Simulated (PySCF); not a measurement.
# What different calculations give for C4H4BF (SMILES FB1C=CC=C1)

**Molecular properties.** Dipole moment: 1.76 D (M06-2X/def2-TZVP, PySCF) [1]. Dipole moment: 1.59 D (PBE/def2-TZVP, PySCF) [1]. Highest occupied level: -7.97 eV (M06-2X/def2-TZVP, PySCF) [1]. Highest occupied level: -5.78 eV (PBE/def2-TZVP, PySCF) [1]. Mean static polarisability: 53.0 bohr³ (M06-2X/def2-TZVP, PySCF) [1]. Mean static polarisability: 55.2 bohr³ (PBE/def2-TZVP, PySCF) [1]. Orbital gap: 6.26 eV (M06-2X/def2-TZVP, PySCF) [1]. Orbital gap: 2.21 eV (PBE/def2-TZVP, PySCF) [1].

[1] gas phase, geometry B3LYP-D3(BJ)/def2-SVP.

Read each number with its level of theory.
